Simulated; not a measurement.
LaOF:
```cif
data_F2La2O2
_chemical_formula_sum 'La2 O2 F2'
_space_group_name_H-M_alt 'P4/nmm :1'
_space_group_IT_number 129
_space_group_name_Hall 'P 4ab 2ab -1ab'
_cell_length_a 4.04006
_cell_length_b 4.04006
_cell_length_c 5.77792
_cell_angle_alpha 90.000
_cell_angle_beta 90.000
_cell_angle_gamma 90.000
loop_
_space_group_symop_operation_xyz
  'x, y, z'
  '-y+1/2, x+1/2, z'
  '-x, -y, z'
  'y+1/2, -x+1/2, z'
  'x+1/2, -y+1/2, -z'
  '-y, -x, -z'
  '-x+1/2, y+1/2, -z'
  'y, x, -z'
  '-x+1/2, -y+1/2, -z'
  'y, -x, -z'
  'x+1/2, y+1/2, -z'
  '-y, x, -z'
  '-x, y, z'
  'y+1/2, x+1/2, z'
  'x, -y, z'
  '-y+1/2, -x+1/2, z'
loop_
_atom_site_label
_atom_site_type_symbol
_atom_site_symmetry_multiplicity
_atom_site_Wyckoff_symbol
_atom_site_fract_x
_atom_site_fract_y
_atom_site_fract_z
_atom_site_occupancy
La1 La 2 c 0.00000 0.50000 0.28390 1
O1 O 2 b 0.50000 0.50000 0.50000 1
F1 F 2 a 0.00000 0.00000 0.00000 1
```

Relaxed with PBEsol.

Task: Decompose the optical modes at the zone centre into irreducible representations, and say which are infrared and Raman allowed.

Result: Point group 4/mmm: Γ_opt = A1g + 2A2u + 2B1g + 3Eg + 2Eu. Infrared: A2u, Eu. Raman: A1g, B1g, Eg.

Task: Assign frequencies (DFPT, PBEsol in a plane-wave PAW code; without the LO–TO term).

Result: Eg 124, Eu 158, B1g 166, A2u 222, A1g 223, Eg 259, Eu 294, B1g 351, Eg 430, A2u 487 cm⁻¹.

Subscripts of B labels follow the axes of the standard setting.

The first step of the workflow began from a Materials Project structure, measured or hypothetical; the Crystallography Open Database copy checked does not list it. COD files the formula under space group No. 166, so this cell is another polymorph or a model. Its standing as an ambient phase is unchecked. The PBEsol relaxation kept the symmetry of its start; phonons on a q-mesh show no instability. Spin–orbit coupling is left out wherever it is not named.

Potentials: the later of the program's two PAW sets.
